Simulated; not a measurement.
SiO2:
```xyz
9
Lattice="4.9492 0.0000 0.0000 -2.4746 4.2861 0.0000 0.0000 0.0000 5.4419" Properties=species:S:1:pos:R:3 pbc="T T T"
Si     1.3107     2.2701     0.0000
Si     2.3279     0.0000     1.8140
Si    -1.1639     2.0160     3.6279
O      0.3004     1.7681     4.2746
O      0.7932     3.6622     0.6467
O     -1.0936     3.1420     2.4607
O      1.3810     1.1442     1.1673
O      2.7750     2.5181     4.7952
O      3.2678     0.6239     2.9812
```

Cartesian axes are those of the cell as given.

Question: Give the high-frequency dielectric tensor and the Born effective charge tensors of the independent atoms from DFPT, DFT-PBEsol with PAW potentials.

Answer: 
ε∞:
```
2.49  0.00  0.00
0.00  2.49  0.00
0.00  0.00  2.52
```
Z* of atom 1 (Si), rows: field, columns: displacement, in e:
```
 3.51  -0.29   0.27
-0.29   3.17  -0.16
-0.23   0.13   3.46
```
Z* of atom 4 (O), rows: field, columns: displacement, in e:
```
-2.29  -0.08  -0.82
-0.03  -1.05  -0.07
-0.82  -0.14  -1.73
```

Space group P3_121. The cell was relaxed with PBEsol under the symmetry of its start.

Potentials: the earlier of the program's two PAW sets. The files were generated under PBE; for other functionals the program regenerates the frozen cores, and for LDA and PBEsol the local potential too.
